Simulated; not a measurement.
Simulated powder pattern, Co Kα, λ = 1.79026 Å (kinematic, ideal powder, no thermal factors, no anomalous dispersion; the 30 strongest lines at most, above 1 %, up to 2θ = 90°):

```json
[
 {"2θ (°)": "15.24", "d (Å)": "6.752", "I/Imax (%)": "71"},
 {"2θ (°)": "30.64", "d (Å)": "3.388", "I/Imax (%)": "9.6"},
 {"2θ (°)": "30.75", "d (Å)": "3.376", "I/Imax (%)": "22"},
 {"2θ (°)": "37.72", "d (Å)": "2.769", "I/Imax (%)": "7.5"},
 {"2θ (°)": "40.90", "d (Å)": "2.562", "I/Imax (%)": "100"},
 {"2θ (°)": "40.98", "d (Å)": "2.557", "I/Imax (%)": "2.6"},
 {"2θ (°)": "46.87", "d (Å)": "2.251", "I/Imax (%)": "20"},
 {"2θ (°)": "49.42", "d (Å)": "2.141", "I/Imax (%)": "45"},
 {"2θ (°)": "54.40", "d (Å)": "1.958", "I/Imax (%)": "29"},
 {"2θ (°)": "56.84", "d (Å)": "1.881", "I/Imax (%)": "11"},
 {"2θ (°)": "61.66", "d (Å)": "1.747", "I/Imax (%)": "6.4"},
 {"2θ (°)": "63.74", "d (Å)": "1.695", "I/Imax (%)": "2.3"},
 {"2θ (°)": "63.80", "d (Å)": "1.694", "I/Imax (%)": "11"},
 {"2θ (°)": "64.05", "d (Å)": "1.688", "I/Imax (%)": "2.3"},
 {"2θ (°)": "70.30", "d (Å)": "1.555", "I/Imax (%)": "1.1"},
 {"2θ (°)": "70.54", "d (Å)": "1.550", "I/Imax (%)": "2.2"},
 {"2θ (°)": "74.59", "d (Å)": "1.477", "I/Imax (%)": "19"},
 {"2θ (°)": "76.78", "d (Å)": "1.441", "I/Imax (%)": "14"},
 {"2θ (°)": "80.55", "d (Å)": "1.385", "I/Imax (%)": "9.1"},
 {"2θ (°)": "82.58", "d (Å)": "1.356", "I/Imax (%)": "4.2"},
 {"2θ (°)": "83.04", "d (Å)": "1.350", "I/Imax (%)": "1.5"},
 {"2θ (°)": "88.65", "d (Å)": "1.281", "I/Imax (%)": "4.9"},
 {"2θ (°)": "88.87", "d (Å)": "1.279", "I/Imax (%)": "4.1"}
]
```

The pattern belongs to a structure relaxed with PBEsol in a plane-wave PAW code.

### Question
Which compound is it?
A. TiSnO, P4/nmm (Ti on 2c, Sn on 2a, O on 2c)
B. SiO2, P4_12_12 (Si on 4a, O on 8b)
C. FeBiO3, Ima2 (Bi on 4b, Fe on 4a, O on 8c, O on 4b)
D. CaO, P4/nmm (Ca on 2c, O on 2a)

### Answer
A, TiSnO, P4/nmm (Ti on 2c, Sn on 2a, O on 2c)

### Question
Give the lattice parameters.

### Answer
a = 3.917 Å, c = 6.752 Å.

The start of the workflow was typed in or built on a structure type; neither database checked (COD, Materials Project) lists it. Whether it is the stable phase at ambient conditions was not checked. The PBEsol relaxation kept the symmetry of its start. At this level the phase is dynamically unstable (imaginary phonons). The workflow began spin-polarised and lost its moments. Spin–orbit coupling is left out wherever it is not named.

Potentials: the earlier of the program's two PAW sets. The files were generated under PBE; for other functionals the program regenerates the frozen cores, and for LDA and PBEsol the local potential too.
